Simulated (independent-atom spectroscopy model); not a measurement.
# Sm₄S₃N₂: electron backscattering and penetration

Material: Sm₄S₃N₂, density 5.985 g/cm³ (from a cell in the Crystallography Open Database). Monte Carlo simulation with 6000 electron tracks, free-atom Dirac elastic cross sections and the Joy-Luo stopping power; no straggling, secondaries or channelling.

Input settings:

```yaml
task: "sem"
elements: ["Sm", "S", "N"]
counts: [4, 3, 2]
density: 5.985   # g/cm^3
beam_energy: [20, 25, 30]   # keV
tilt: 45   # deg
```

Beam tilt 45° from the normal.

| beam (keV) | backscatter coefficient | mean exit energy / beam energy | depth holding 99 % of tracks (nm) | median deposition depth (nm) | radius holding 90 % of exits (nm) |
| --- | --- | --- | --- | --- | --- |
| 20 | 0.50 | 0.78 | 1500 | 410 | 850 |
| 25 | 0.49 | 0.78 | 2200 | 580 | 1200 |
| 30 | 0.51 | 0.78 | 2900 | 800 | 1600 |

Run: 2.1 s of CPU time on 1 thread of Intel(R) Xeon(R) Processor @ 2.60GHz (shared host), peak memory 0.87 GiB.
